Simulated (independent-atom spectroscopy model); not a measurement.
Nd₃GaCo₃: ion backscattering

Material: Nd₃GaCo₃, density 7.907 g/cm³ (from a DFT-relaxed cell). Calculated for a thin film: kinematic factor at the mean atomic weight, Rutherford cross section in the laboratory frame with L'Ecuyer screening, area = atoms × cross section. Energy loss, isotope splitting and nuclear resonances are left out, resolution is ideal, and atoms about as light as the ion give no peak.

Input settings:

```yaml
task: "rbs"
elements: ["Nd", "Ga", "Co"]
counts: [3, 1, 3]
density: 7.907   # g/cm^3
ion: "Li"
ion_energy: 3.0   # MeV
scattering_angle: 160   # deg
```

Conditions: 3 MeV ⁷Li ions, scattering angle 160°.

```
energy (keV)  assignment  relative intensity  kinematic factor  cross section (b/sr)
        1886          Co                20.0            0.6287                 0.973
        2028          Ga                 8.8            0.6759                  1.29
        2484          Nd               100.0            0.8279                  4.88
```
